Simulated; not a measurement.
SrZr2O5:
```xyz
8
Lattice="4.1024 0.0000 0.0000 0.0000 4.1024 0.0000 0.0000 0.0000 34.0000" Properties=species:S:1:pos:R:3 pbc="T T F"
Zr     0.0000     0.0000    15.0182
O      2.0512     0.0000    15.0372
O      0.0000     2.0512    15.0372
Sr     2.0512     2.0512    17.0000
O      0.0000     0.0000    17.0000
Zr     0.0000     0.0000    18.9818
O      2.0512     0.0000    18.9628
O      0.0000     2.0512    18.9628
```
The layer is periodic in x and y and isolated along z.

In-plane strain on the r²SCAN+D4-relaxed layer, atoms relaxed; r²SCAN+D4 in a plane-wave PAW code. Band edges on the k-mesh, from the upper vacuum level. The unstrained and equally strained cells are held in the square symmetry P4/mmm, with flat oxygen sheets. Strain along x alone lowers the symmetry to Pmmm, and there the two oxygens of each ZrO2 plane relax to different heights. The negative ΔE at 1 / 0 comes from this rumpling, so rows strained along x alone lie on another branch than the square ones, and differences between the two kinds are not a purely elastic response.

```csv
strain x / y (%),ΔE (meV/atom),tension xx (N/m),tension yy (N/m),thickness (Å),VBM (eV),CBM (eV)
-4 / -4,82.5,-17.49,-17.49,4.06,-4.13,-1.12
-2 / -2,19.3,-7.75,-7.75,4.01,-4.25,-1.14
-1 / 0,[?],[?],[?],[?],[?],[?]
0 / 0,0.0,0.00,0.00,3.96,-4.35,-1.17
1 / 0,-0.2,2.10,3.72,4.26,-4.59,-1.20
2 / 2,[?],[?],[?],[?],[?],[?]
4 / 4,63.7,10.94,10.94,3.88,-4.50,-1.40
```

**Question.** Some entries are withheld; supply them.

**Answer.** 
- -1 / 0, ΔE (meV/atom): -5.9
- -1 / 0, tension xx (N/m): 3.54
- -1 / 0, tension yy (N/m): -0.73
- -1 / 0, thickness (Å): 4.49
- -1 / 0, VBM (eV): -4.81
- -1 / 0, CBM (eV): -1.25
- 2 / 2, ΔE (meV/atom): 16.9
- 2 / 2, tension xx (N/m): 6.12
- 2 / 2, tension yy (N/m): 6.12
- 2 / 2, thickness (Å): 3.92
- 2 / 2, VBM (eV): -4.43
- 2 / 2, CBM (eV): -1.22

Space group P4/mmm (perovskite (001) sheet AB2X5). The layer was typed in or built on a layer type; whether it exists free-standing was not checked. The r²SCAN+D4 relaxation kept the symmetry of its start; the rows strained along x alone show that the square layer is not stable against rumpling of its ZrO2 planes. No spin polarisation was allowed. Scalar-relativistic: spin–orbit coupling is off unless named, which matters more the heavier the elements.

Potentials: the later of the program's two PAW sets.

Edges and masses are those of Kohn–Sham bands, whose gap is no quasiparticle gap.
